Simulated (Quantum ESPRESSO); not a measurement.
Field gradients of BiClO from a PBE PAW density (pw.x of a modified build of Quantum ESPRESSO, JTH datasets) with the all-electron reconstruction of Petrilli and co-workers. The input of pw.x:

```
&CONTROL
  calculation = 'scf'
  prefix = 'x'
  pseudo_dir = './pseudo'
  outdir = './out'
  tprnfor = .true.
/
&SYSTEM
  ibrav = 0
  nat = 6
  ntyp = 3
  ecutwfc = 50
  ecutrho = 200
  occupations = 'fixed'
  nbnd = 32
/
&ELECTRONS
  conv_thr = 1e-11
/
ATOMIC_SPECIES
Bi 208.980 Bi.GGA_PBE-JTH.UPF
Cl 35.450 Cl.GGA_PBE-JTH.UPF
O 15.999 O.GGA_PBE-JTH.UPF
CELL_PARAMETERS angstrom
    3.893400000000     0.000000000000     0.000000000000
    0.000000000000     3.893400000000     0.000000000000
    0.000000000000     0.000000000000     7.493190000000
ATOMIC_POSITIONS crystal
Bi     0.000000000000     0.500000000000     0.826961819599
Bi     0.500000000000     0.000000000000     0.173038180401
Cl     0.500000000000     0.000000000000     0.653580000000
Cl     0.000000000000     0.500000000000     0.346420000000
O      0.000000000000     0.000000000000     0.000000000000
O      0.500000000000     0.500000000000     0.000000000000
K_POINTS automatic
6 6 3 0 0 0
```
The cell was made here from a computed Materials Project entry: Bi1 and its equivalents moved by 0.04 Å along (0.00, 0.00, -1.00), space group kept. The parent is BiClO in P4/nmm; whether this form has been observed was not checked. Stability against distortions was not tested.

Vzz is the sum of three terms, each taken along its main axis: the smooth valence density, the ions (nucleus and frozen core) with the augmentation charges of all other spheres, and the all-electron minus smooth density in the atom's own sphere. The split hangs on the datasets.  Cores are frozen. Against all-electron runs on small test molecules, this scheme's |Vzz| missed by −3 to −9 % on Cl, −2 to +6 % on O. Bi had no test against all-electron runs. Spin–orbit coupling is left out, a limit on Bi.

```json
[
 {"site": "Bi (atoms 1, 2)", "smooth valence density": "0.079", "ions and other spheres": "-0.081", "own sphere": "…", "Vzz (a.u.)": "…"},
 {"site": "Cl (atoms 3, 4)", "smooth valence density": "-0.091", "ions and other spheres": "0.062", "own sphere": "…", "Vzz (a.u.)": "…"},
 {"site": "O (atoms 5, 6)", "smooth valence density": "0.164", "ions and other spheres": "-0.158", "own sphere": "…", "Vzz (a.u.)": "…"}
]
```

**Question.** What belongs in the gaps?

**Answer.** 
- Bi (atoms 1, 2), own sphere: -1.258
- Bi (atoms 1, 2), Vzz (a.u.): -1.260
- Cl (atoms 3, 4), own sphere: -0.372
- Cl (atoms 3, 4), Vzz (a.u.): -0.401
- O (atoms 5, 6), own sphere: 0.027
- O (atoms 5, 6), Vzz (a.u.): 0.033
